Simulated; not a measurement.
Ti2N (anti-anatase, I4_1/amd) under volume change, r²SCAN in a plane-wave PAW code, shape and atoms relaxed at each volume.

```json
[
 {"V (Å³/atom)": "11.444", "E − E(relaxed) (meV/atom)": "70.8", "P (GPa)": "21.72"},
 {"V (Å³/atom)": "11.821", "E − E(relaxed) (meV/atom)": "[?]", "P (GPa)": "[?]"},
 {"V (Å³/atom)": "12.199", "E − E(relaxed) (meV/atom)": "7.1", "P (GPa)": "6.16"},
 {"V (Å³/atom)": "12.576", "E − E(relaxed) (meV/atom)": "0.0", "P (GPa)": "-0.01"},
 {"V (Å³/atom)": "12.953", "E − E(relaxed) (meV/atom)": "6.4", "P (GPa)": "-5.28"},
 {"V (Å³/atom)": "13.330", "E − E(relaxed) (meV/atom)": "[?]", "P (GPa)": "[?]"},
 {"V (Å³/atom)": "13.708", "E − E(relaxed) (meV/atom)": "52.0", "P (GPa)": "-13.64"}
]
```

### Question
Complete the blanks.

### Answer

- 13.330, E − E(relaxed) (meV/atom): 24.3
- 13.330, P (GPa): -9.80
- 11.821, E − E(relaxed) (meV/atom): 29.8
- 11.821, P (GPa): 13.35

### Question
What does a third-order Birch–Murnaghan fit give for V₀, B₀ and B′?

### Answer
V₀ = 12.58 Å³/atom, B₀ = 189 GPa, B′ = 4.1.

The workflow started from an entry of the Crystallography Open Database (COD), which files this formula under 2 space groups. Whether it is the stable phase at ambient conditions was not checked. Symmetry was held in the r²SCAN relaxation; its stability against distortions is not shown here. No spin polarisation was allowed.

Potentials: the later of the program's two PAW sets.
